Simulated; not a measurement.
Input file for the program:

Input:
```yaml
crystal:
  lattice:
    - [-1.8962755171, 1.8962755171, 1.8962755171]
    - [1.8962755171, -1.8962755171, 1.8962755171]
    - [1.8962755171, 1.8962755171, -1.8962755171]
  atoms:
    - { symbol: Tl, position: [0.0, 0.0, 0.0] }
kpoints:
  mp_grid: { grid: [15, 15, 15] }
  band_path:
    path:
      - [[0.0, 0.0, 0.0], [0.5, -0.5, 0.5], [0.0, 0.0, 0.5], [0.0, 0.0, 0.0], [0.25, 0.25, 0.25], [0.5, -0.5, 0.5]]  # Γ-H-N-Γ-P-H
      - [[0.25, 0.25, 0.25], [0.0, 0.0, 0.5]]  # P-N
    npoints: 18
basis: { xc_grid: 2 }
hamiltonian:
  xc: lda
  pseudopotentials: { kind: paw }
scf:
  n_extra_bands: 8
  convergence: { dr2_threshold: 0.0000000001 }
  occupations: { method: gaussian, width: 0.1 }
checkpoint: { write: metal.run }
output:
  forces: true
  stress: true
  eigenvalues: true
  cutoff_correction: 700 eV
  dos:
    e_range: [-15.0, 12.0]
    de: 0.05
    nscf_kmesh: { grid: [23, 23, 23] }
    projected: { site_lists: { cell: [Tl] } }
```

Output (shortened):

```
Pseudopotential: Tl, paw, valence charge 13
Functional definition: SPW92
Crystal: 1 atoms, lattice volume = 27.275 Å³
Basis set: ecut = 420 eV, 555 PW (Γ), exchange–correlation on 48×48×48 points (8 copies of the dense FFT grid, shifted against one another)
Bands: 15, of which v1, the nominal top of the filled ones, is band 7 counted from 1 (6 counted from 0)
Symmetry: 48 space group operations
Space group: Im-3m (ITA 229), of the structure as read, at distance tolerance 3.0e-5 Å
k-points: 120 of 3375
SCF iter   1: F=—  HF=-11146.590036 eV  |F-HF|=—  |Δ(HF+E_count)|=         —  Δρ=4.95e-3  dr2=5.25e-3  ethr=1.77e-3  ⟨swp⟩=5.4  Hψ=10403  notcnv=0  defer=135
preconditioner: auto → Kerker (q_TF=auto, 2.411 Å⁻¹)
SCF iter   2: F=—  HF=-11146.587683 eV  |F-HF|=—  |Δ(HF+E_count)|=   2.35e-3  Δρ=2.27e-3  dr2=1.27e-3  ethr=4.04e-5  ⟨swp⟩=2.0  Hψ=3444  notcnv=0  defer=173
SCF iter   3: F=—  HF=-11146.587166 eV  |F-HF|=—  |Δ(HF+E_count)|=   5.17e-4  Δρ=2.24e-4  dr2=6.08e-6  ethr=9.74e-6  ⟨swp⟩=2.2  Hψ=2233  notcnv=0  defer=173
SCF iter   4: F=—  HF=-11146.587167 eV  |F-HF|=—  |Δ(HF+E_count)|=   2.26e-7  Δρ=1.01e-4  dr2=3.20e-6  ethr=4.68e-8  ⟨swp⟩=2.0  Hψ=2232  notcnv=0  defer=173
SCF iter   5: F=—  HF=-11146.587166 eV  |F-HF|=—  |Δ(HF+E_count)|=   1.43e-7  Δρ=4.13e-5  dr2=5.79e-7  ethr=2.46e-8  ⟨swp⟩=2.0  Hψ=2088  notcnv=0  defer=173
SCF iter   6: F=—  HF=-11146.587166 eV  |F-HF|=—  |Δ(HF+E_count)|=   1.89e-7  Δρ=1.26e-5  dr2=6.42e-8  ethr=4.45e-9  ⟨swp⟩=2.0  Hψ=2110  notcnv=0  defer=173
SCF iter   7: F=—  HF=-11146.587166 eV  |F-HF|=—  |Δ(HF+E_count)|=   2.85e-8  Δρ=2.08e-6  dr2=1.88e-9  ethr=4.94e-10  ⟨swp⟩=2.5  Hψ=2287  notcnv=0  defer=173
SCF iter   8: F=-11146.587166 eV  HF=-11146.587166 eV  |F-HF|=2.73e-11  |Δ(HF+E_count)|=  7.33e-10  Δρ=2.63e-7  dr2=2.88e-11  ethr=1.00e-12  ⟨swp⟩=6.4  Hψ=8282  notcnv=0
SCF 1 converged in 8 iterations: F = -11146.587166 eV  dr2 = 2.88e-11
NSCF: frozen V_eff on 110 k-points
NSCF: frozen V_eff on 364 k-points
SCF converged after 8 iterations
Free energy (F): -11146.587166 eV
Harris-Foulkes:  -11146.587166 eV  (|F-HF|=2.73e-11)
Internal energy: -11146.584344 eV  (E = F + TS)
E sigma→0 (E₀):  -11146.585755 eV
Entropy (-TS):   -0.002822 eV (-2.822 meV/atom)
Estimated correction to a cutoff of 700 eV: -0.001260 eV
Fermi energy:    10.782652 eV
--- Per-component energies (eV) ---
  E_band       = 11.897414
  E_kinetic    = 333.906268
  E_local      = -848.689886  (includes V_loc(G=0)·N_el)
  E_nonlocal   = 321.335639
  E_hartree    = 311.830214
  E_xc         = -229.205288
  E_vxc        = -143.449203  (∫ρ·V_xc dr)
  E_paw        = -9868.038837  (= ΣΔE_a)
  E_vpaw       = -274.866026  (= ΣTr[D̂ρ^β])
  E_aug_tail   = 0.000032  (compensation charges beyond the density's cutoff)
  E_ewald      = -1167.580924
  E_core_change = -0.141561  (= ΣΔE_core)
  E_smearing   = -0.002822  (= −TS)
  E_closure    = 0.000000  (closes the sum)
  Σ components = -11146.587166   (vs F -11146.587166, Δ=0.00e0)
  [band-id]    e_kinetic+e_local+e_nonlocal+2·e_hartree+e_vxc+e_vpaw+e_augmentation_tail = 11.897251   (vs E_band 11.897414, Δ=-1.63e-4)
--- Forces (eV/Å), atoms counted from 1 ---
  atom   1  Tl     0.00000000     0.00000000     0.00000000
  max |Σ_I F_I| component: 0.0 eV/Å
--- Stress (GPa, compression-positive) ---
        0.007460       0.000000       0.000000
        0.000000       0.007460       0.000000
        0.000000       0.000000       0.007460
  P = ⅓ Tr σ = 0.0075 GPa (0.075 kbar)
--- Band table (eV; the first three rows and the last of 120) ---
  k-point 0: bands = ["-0.9534", "-0.9534", "-0.9534", "-0.4622", "-0.4622", "0.2996", "21.9811", "21.9811", "21.9811", "23.1903", "23.1903", "23.1903", "26.8979", "26.8979", "27.3796"]
  k-point 1: bands = ["-0.9628", "-0.9473", "-0.9213", "-0.4725", "-0.4622", "0.4052", "20.8358", "21.5761", "21.7165", "22.8541", "23.1300", "23.1756", "27.2483", "27.4346", "27.6655"]
  k-point 2: bands = ["-0.9892", "-0.9399", "-0.8290", "-0.4992", "-0.4623", "0.7306", "18.5653", "20.6402", "20.9886", "22.4000", "22.9811", "23.4206", "27.3494", "28.4200", "28.6741"]
  k-point 119: bands = ["-1.1936", "-1.1865", "-0.2312", "-0.2312", "-0.2256", "9.0505", "12.1790", "12.1790", "12.1976", "17.5001", "17.7677", "29.0432", "32.7707", "32.7707", "32.7965"]
```

Cost: around 10 core-seconds (rough) on shared cores.

This is a known high-temperature phase of the composition, computed here at zero pressure and temperature. The LDA relaxation kept the symmetry of its start; its stability against distortions is not shown here. Spin–orbit coupling is left out wherever it is not named.

Potentials: the later of the program's two PAW sets.

The program is a plane-wave DFT code.
